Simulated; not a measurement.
**RaS, relaxed from a CuPt-type start to space group Fm-3m (read at 0.02 Å)**

Method: r²SCAN, scalar-relativistic; no spin polarisation; PAW, 600 eV, 6×6×6 k-mesh, Gaussian smearing of 0.05 eV. The datasets are the program's generated set soft_2.

```
Ra S
1.0
     2.33888    1.35036    3.82628
    -2.33888    1.35036    3.82628
     0.00000   -2.70071    3.82628
Ra S
1 1
Direct
  0.50000 0.50000 0.50000
  0.00000 0.00000 0.00000
```

This is a trial structure: the heavier alkaline earths' oxides and chalcogenides take the rock-salt structure.

The run above is the reference. The same cell was run again with other input settings; several of them aren't fit for production, so the rows show the settings' effect and aren't properties of the material.

| keys changed | outcome | ΔE (meV/atom) | P (GPa) | gap on the mesh (eV) | cell moment (μB) | largest force component (eV/Å) | SCF iterations | rough core-seconds | new warnings |
| --- | --- | --- | --- | --- | --- | --- | --- | --- | --- |
| none (reference) | converged | 0.0 | 0.1 | 2.78 | – | 0.000 | – | – | – |
| scf.algorithm: "direct_min"; kpoints.mp_grid.grid: [6, 6, 6] → [4, 4, 4] | converged | 1.4 | 0.1 | 2.77 | – | 0.000 | 7 | 19 | – |
| basis.xc_grid: 3; scf.n_extra_bands: 4 | converged | 0.0 | 0.1 | 2.78 | – | 0.000 | 7 | 13 | – |
| scf.occupations.width: 0.05 → 0.005; scf.occupations.method: "gaussian" → "fermi_dirac" | converged | 0.0 | 0.1 | 2.78 | – | 0.000 | 7 | 15 | – |

These changes also left energy (to 0.1 meV/atom), pressure, gap, moment and forces as in the reference: scf.n_extra_bands: 2 | crystal.symmetry: {"detect": false}.

ΔE is the energy with the smearing extrapolated to zero. It is left out where the change alters the Hamiltonian or the spin treatment. The varied runs start from atomic densities (corrected by the program's trained start where that serves), with the default search for lower states unless a row changes it.

What happens with these changes: scf.occupations.width: 0.05 → null; scf.occupations.method: "gaussian" → "tetrahedron"; kpoints.mp_grid.grid: [6, 6, 6] → [4, 4, 4]?

outcome converged, ΔE (meV/atom) 1.4, P (GPa) 0.1, gap on the mesh (eV) 2.77, largest force component (eV/Å) 0.000, SCF iterations 7, rough core-seconds 7, new warnings band table not solved further; tetrahedron derivatives may miss energy slope.

What happens with these changes: kpoints.mp_grid.grid: [6, 6, 6] → [5, 5, 5]; crystal.symmetry: {"detect": false}?

outcome converged, ΔE (meV/atom) 0.2, P (GPa) 0.1, gap on the mesh (eV) 2.90, largest force component (eV/Å) 0.000, SCF iterations 7, rough core-seconds 30.

2 further runs (cut off, refused for memory, with changed atoms or starts, or in doubt) are left out.

Of the reference: Semilocal functionals underestimate band gaps, commonly by a third or more. Scalar-relativistic only: spin–orbit splittings of the heavy atoms' levels are missing.

Hardware for the timed runs behind this: 2 threads of Arm Neoverse V1. The hosts were shared, and the program was a development build.
